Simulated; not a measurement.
**Ni3PtC, a known structure type with other elements, at an estimated volume**

```
Pt C Ni
1.0
     3.84520    0.00000    0.00000
     0.00000    3.84520    0.00000
     0.00000    0.00000    3.84520
Pt C Ni
1 1 3
Cartesian
  0.0000 0.0000 0.0000
  1.9226 1.9226 1.9226
  0.0000 1.9226 1.9226
  1.9226 0.0000 1.9226
  1.9226 1.9226 0.0000
```

Level: r2SCAN, no spin polarisation; 500 eV; 9×9×9 Γ-centred mesh; fermi-dirac occupations (width 0.1 eV); the program, fixed geometry.

(1) What is the formation energy?

(2) What do density and ELF say about some of the short contacts?

(3) Metal or insulator?

(4) Is the cell too large or too small?

Origin: a known structure type with other elements, at an estimated volume, so it need not be a known compound. Caveats: no spin polarisation, so a magnetic state may lie lower.

Results:

(1) 0.17 eV an atom against the elements' usual phases (free molecules for gases, crystals otherwise, with no correction for O₂ or N₂), so at this geometry it isn't bound against them. Relaxing would lower it.

(2) C–Ni at 1.92 Å: least valence density 0.76 e/Å³ and ELF 0.32 there. Pt–Ni at 2.72 Å: least valence density 0.29 e/Å³ and ELF 0.24 there. Both are smooth PAW fields, read partly inside the augmentation spheres.

(3) It is a metal, with about 6.3 states/eV a cell as the mean within 0.25 eV of the Fermi level, mostly Ni d (63 %) and Pt d (18 %).

(4) The pressure is -11.7 GPa (compression positive), so with the atoms held at these fractions the cell would first shrink.

Run time: the run behind this (5 atoms in its input) took 45 s of wall time on one thread (processor not recorded). The program was a development build.
